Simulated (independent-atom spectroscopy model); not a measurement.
SrLu₂O₄: ion backscattering

Material: SrLu₂O₄, density 8.716 g/cm³ (from a DFT-relaxed cell). Simulated ion backscattering from a thin film (Rutherford cross sections with L'Ecuyer screening, mean atomic weights, no energy loss or resonances); ideal resolution, and atoms about as light as the ion give no peak.

Input settings:

```yaml
task: "rbs"
elements: ["Sr", "Lu", "O"]
counts: [1, 2, 4]
density: 8.716   # g/cm^3
ion: "He"
ion_energy: 1.5   # MeV
scattering_angle: 170   # deg
```

Conditions: 1.5 MeV ⁴He ions, scattering angle 170°.

```csv
energy (keV),assignment,relative intensity,kinematic factor,cross section (b/sr)
544,O,2.3,0.3625,0.132
1251,Sr,14.4,0.8340,3.33
1370,Lu,100.0,0.9132,11.5
```

Task: How do the shares of the listed intensity compare with the atomic fractions?

Result: Lu: 85.7 % of the intensity, 28.6 % of the atoms; Sr: 12.4 % of the intensity, 14.3 % of the atoms; O: 2.0 % of the intensity, 57.1 % of the atoms. The Rutherford cross section grows roughly as Z².
